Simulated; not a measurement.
From formation energies to a reaction energy: AlIn2N3

All numbers below come from DFT PBE, scalar-relativistic, plane waves, PAW. All cells share a 420 eV cutoff and Γ-centred k meshes spaced at most about 0.3 Å⁻¹ (2π included). No spin polarisation.

The zero of energy is the elements' standard structures at the same level (N₂ as a molecule); no fitted shifts are applied.

These are static total energies at zero pressure.

A trial structure of AlIn2N3 (reached from: Al and In ordered on rock salt sites; relaxed: space group I4/mmm (No. 139), a = 3.217 Å, c = 13.570 Å) has a formation energy of 0.012 eV/atom. At its composition the lowest mixture among the elements and 5 reference phases computed alike (others may be missing) consists of these:

| phase | source | ΔE_f (eV/atom) |
| --- | --- | --- |
| In (solid) | element | -0.002 |
| N2 (gas) | element | 0.000 |
| AlN (P6_3mc) | COD | -1.368 |

The lowest database cell of In (-0.002) lies slightly below the reference, hence the non-zero entry.

Q: Write the balanced decomposition and find its energy per atom, per formula unit and per mole of formula units.

A: Balancing Al, In and N gives AlIn2N3 → 2 In + N2 + AlN. The left side holds 6 atoms, and the products take 2/6 (In), 2/6 (N2) and 2/6 (AlN) of them. The mixture therefore lies at 2/6 × (-0.002) + 2/6 × (0.000) + 2/6 × (-1.368) = -0.457 eV/atom. The reaction energy is -0.457 − (0.012) = -0.469 eV/atom. Times 6 atoms that is -2.814 eV per AlIn2N3, and times 96.485 it is -272 kJ per mole of AlIn2N3. Decomposition is downhill, so the trial structure is unstable against this mixture. Entropy of the gas would favour the products further at finite temperature.
